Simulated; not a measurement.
SnC:
```yaml
crystal:
  lattice:
    - [0.00000, 2.51688, 2.51688]
    - [2.51688, 0.00000, 2.51688]
    - [2.51688, 2.51688, 0.00000]
  atoms:
    - { symbol: Sn, position: [0.00000, 0.00000, 0.00000] }
    - { symbol: C, position: [0.25000, 0.25000, 0.25000] }
```

PBEsol (plane waves, PAW) gives a gap of 0.77 eV without spin–orbit coupling, maximum at Γ, minimum at Γ.

### Question
What happens when spin–orbit coupling is switched on?

### Answer
The gap falls by 0.01 eV, to 0.76 eV; maximum at Γ, minimum at Γ.

### Question
How large is the spin–orbit splitting of the valence top at Γ?

### Answer
The fourfold level lies 0.06 eV above the split-off pair.

### Question
Give the electron effective mass with spin–orbit coupling.

### Answer
0.078 mₑ (isotropic).

Space group F-43m (zinc blende). The start of the workflow was typed in or built on a structure type; neither database checked (COD, Materials Project) lists it. Its standing as an ambient phase is unchecked. The cell was relaxed with PBEsol under the symmetry of its start; of distortions, only those at the zone centre were tested. Its formation energy is positive at this level, so the cell may be metastable or incomplete.

Potentials: the earlier of the program's two PAW sets. The files were generated under PBE; for other functionals the program regenerates the frozen cores, and for LDA and PBEsol the local potential too.
